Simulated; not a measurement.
KIO₃:
Space group R3m, hexagonal axes (No. 160); a = b = 6.2973 Å, c = 8.3193 Å, α = β = 90.00°, γ = 120.00°

```tsv
atom	site	symmetry	x	y	z
K	3a	3m	0.0000	0.0000	0.9908
I	3a	3m	0.0000	0.0000	0.5048
O	9b	.m	0.0336	0.5168	0.0698
```
(The calculation used a cell of 5 atoms; values per cell refer to that cell.)

Relaxed at zero pressure with plane-wave PAW PBE.

Q: The volume is lowered by 9 % and shape and atoms relax at that volume. What pressure results, and how do the axes share the change?

A: 2.3 GPa; a -1.9 %, b -1.9 %, c -5.5 %; the energy rises by 10 meV/atom.

Q: The gap sampled on the k-mesh is 2.60 eV before. And after?

A: 2.18 eV.

Q: Give the new structure.

A: 
Space group R3m, hexagonal axes (No. 160); a = 6.178 Å, b = 6.178 Å, c = 7.865 Å, α = 90.00°, β = 90.00°, γ = 120.00°

```
atom  site  symmetry       x       y       z
----  ----  --------  ------  ------  ------
K       3a        3m  0.0000  0.0000  0.0082
I       3a        3m  0.0000  0.0000  0.5077
O       9b        .m  0.0301  0.5151  0.0631
```

The phase is kept; no other phase was compared at this pressure.

The first step of the workflow began from a Materials Project structure, measured or hypothetical; the Crystallography Open Database files this formula in space group No. 160, but the cells were not matched. Its standing as an ambient phase is unchecked. The cell was relaxed with PBE under the symmetry of its start; its stability against distortions is not shown here. Spin–orbit coupling is left out wherever it is not named.

Potentials: the later of the program's two PAW sets.
